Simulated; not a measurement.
With the unnamed program at the PBEsol level (PAW), NbGa₃ in the tetragonal phase (I4/mmm; Ga on 2b, Ga on 4d, Nb on 2a) relaxes to a = 3.773 Å, c = 8.678 Å. Ga on 2b has 12 nearest neighbours from 2.67 Å (cuboctahedral); Ga on 4d has 12 nearest neighbours from 2.67 Å (cuboctahedral). Its formation energy from the elements is -0.37 eV/atom, with no fitted shifts.

Electronic character: metallic (no gap). Gap from PBEsol with spin–orbit coupling: none (metallic).

An equation-of-state fit gives a bulk modulus of 137 GPa. Bader charges are Ga -0.21 to -0.18, Nb +0.57 e.

The measured cell (COD 8107412, doi:10.1515/ncrs-2023-0007; 293 K, pressure taken as ambient) has 15.65 Å³ per atom; the computed volume differs by -1.4 %, which includes thermal expansion and zero-point motion.

The workflow started from an entry of the Crystallography Open Database (COD, 293 K). Whether it is the stable phase at ambient conditions was not checked. The cell was relaxed with PBEsol under the symmetry of its start; whether a distortion lowers the energy is not shown. No spin polarisation was allowed. Axis ratios of metals converge slowly with the k-mesh, so a and c are less sure than the volume. The references are the lowest solids computed at this level, not always the standard phases. Spin–orbit coupling is left out wherever it is not named.

Potentials: the later of the program's two PAW sets.
